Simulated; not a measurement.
Method: r²SCAN, scalar-relativistic; no spin polarisation; PAW, 600 eV, Γ-centred 8×8×8 mesh, 0.05 eV Gaussian smearing; PAW files: the program's generated set soft_2.

A crystal of composition XHg, relaxed at this level of theory, gives this pattern between 10° and 80°.

Cu Kα1 powder pattern (kinematic, no thermal factors).
2θ (°) (relative intensity): 29.41 (100), 42.08 (19), 52.16 (42), 61.02 (13), 69.17 (19), 76.89 (5)

**Question.** Which lattice and cell does the pattern come from?

**Answer.** Cubic, space group Pm-3m (No. 221), a = 4.292 Å, b = 4.292 Å, c = 4.292 Å, α = 90.00°, β = 90.00°, γ = 90.00°. The line positions fix the lattice at most, not the space group, and lines under 1 % of the strongest aren't listed; this is the group of the computed cell.

The calculation on XHg, where X is one element, gave:

| Quantity | Value |
| --- | --- |
| Band gap | zero (metallic) |
| Density of states at the Fermi level | 0.63 states/(eV·atom) |
| Bader charges | X 1.13; Hg -1.13 e |
| Formation energy from the elements (0 K, uncorrected) | -0.50 eV/atom |
| Bulk modulus (Birch–Murnaghan) | 22 GPa |

Sites: X on 1a, Hg on 1b.

**Question.** Which element is X?
A. Ac
B. Fr
C. Ra
D. Th

**Answer.** C. X is Ra, so the compound is RaHg.

The structure was built from a prototype; whether the compound forms in it isn't claimed.

The equation of state has an unusual shape (B0′ outside 2.8 to 7.5), so B0 is less sure. Scalar-relativistic only: spin–orbit splittings of the heavy atoms' levels are missing.

Cost: 6 of the runs behind this (r2SCAN single point; inputs of 2 atoms) took 6.7 to 20 s of wall time each (median 7.1 s), on 2 threads (processor not recorded). The program was a development build.
